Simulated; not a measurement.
BN (wurtzite, P6_3mc) at seven volumes, r²SCAN (plane waves, PAW), shape and atoms relaxed at each. One row is withheld.

```tsv
V (Å³/atom)	P (GPa)	gap on the k-mesh (eV)
5.365	43.82	5.56
5.542	27.11	5.63
5.719	12.61	5.69
5.896	0.00	5.75
6.073	-10.96	5.80
6.250	-20.50	5.85
6.426	?	?
```

**Question.** Fit the shown pressures and predict the withheld one.

**Answer.** P = (3/2)B₀(x^(7/2) − x^(5/2))[1 + (3/4)(B′ − 4)(x − 1)] with x = (V₀/V)^(2/3). Least squares on the six rows gives V₀ = 5.896 Å³/atom, B₀ = 391 GPa, B′ = 3.64. At V = 6.426, x = 0.9442 and P = -28.76 GPa. The run itself gave -28.78 GPa.

**Question.** Do the same for the gap.

**Answer.** A parabola in y = ln(V/V₀) gives E_g = 5.75 + (1.8)y + (-2)y² eV; at y = 0.0861 that is 5.89 eV. The run gave 5.89 eV.

Symmetry was held in the r²SCAN relaxation.

Potentials: the later of the program's two PAW sets.
